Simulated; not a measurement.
Here is the system:

KNbO₃:
```cif
data_KNbO3
_chemical_formula_sum 'K1 Nb1 O3'
_space_group_name_H-M_alt 'P 1'
_space_group_IT_number 1
_cell_length_a 3.98651
_cell_length_b 3.98651
_cell_length_c 3.98651
_cell_angle_alpha 90.000
_cell_angle_beta 90.000
_cell_angle_gamma 90.000
loop_
_space_group_symop_operation_xyz
  'x, y, z'
loop_
_atom_site_label
_atom_site_type_symbol
_atom_site_fract_x
_atom_site_fract_y
_atom_site_fract_z
_atom_site_occupancy
K1 K 0.00000 0.00000 0.00000 1
Nb1 Nb 0.50000 0.50000 0.50000 1
O1 O 0.00000 0.50000 0.50000 1
O2 O 0.50000 0.50000 0.00000 1
O3 O 0.50000 0.00000 0.50000 1
```

This is the PBEsol-relaxed structure.

Question: All from DFT-PBEsol with PAW potentials, unless another level is named. Give the smallest direct gap on the standard path.

Answer: 2.18 eV.

Question: Next, the electron effective mass with spin–orbit coupling, band 2 of 2 at the edge?

Answer: 0.25 along [100], 0.30 along [110], 0.35 along [111] (mₑ).

Question: Predict the weight of the valence-edge state by species (Voronoi cells).

Answer: O 99 %.

Space group Pm-3m (cubic perovskite). This is a known high-temperature phase of the composition, computed here at zero pressure and temperature. The PBEsol relaxation kept the symmetry of its start; whether a distortion lowers the energy is not shown. No spin polarisation was allowed. Scalar-relativistic: spin–orbit coupling is off unless named, which matters more the heavier the elements.

Potentials: the later of the program's two PAW sets.
